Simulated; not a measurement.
Hf2CH2O2:
```yaml
crystal:
  lattice:
    - [3.28830, 0.00000, 0.00000]
    - [-1.64415, 2.84775, 0.00000]
    - [0.00000, 0.00000, 40.00000]
  atoms:
    - { symbol: H, position: [0.33333, 0.66667, 0.41161] }
    - { symbol: O, position: [0.33333, 0.66667, 0.43599] }
    - { symbol: Hf, position: [0.66667, 0.33333, 0.46973] }
    - { symbol: C, position: [0.00000, 0.00000, 0.50000] }
    - { symbol: Hf, position: [0.33333, 0.66667, 0.53027] }
    - { symbol: O, position: [0.66667, 0.33333, 0.56401] }
    - { symbol: H, position: [0.66667, 0.33333, 0.58839] }
```
Free-standing layer in the xy plane with vacuum along z and no interaction between images.

Relaxed with PBE.

Decompose the optical modes at Γ and say which are infrared and Raman allowed.

Point group -3m: 3A1g + 3A2u + 3Eg + 3Eu. Infrared: A2u, Eu. Raman: A1g, Eg.

Assign frequencies (DFPT, plane-wave PAW PBE).

Eg 126, A1g 179, Eg 241, Eu 247, A2u 409, A1g 411, Eg 532, Eu 533, A2u 584, Eu 650, A2u 3531, A1g 3532 cm⁻¹.

Space group P-3m1 (M2XT2 MXene (fcc sites)-type). The layer was typed in or built on a layer type; whether it exists free-standing was not checked. The cell was relaxed with PBE under the symmetry of its start; whether a distortion lowers the energy is not shown. No spin polarisation was allowed. As this level gives no gap, phonon frequencies hold no LO–TO term and depend on the k-mesh and smearing (Fermi–Dirac, 0.1 eV here). Scalar-relativistic: spin–orbit coupling is off unless named, which matters more the heavier the elements.

Potentials: the later of the program's two PAW sets.
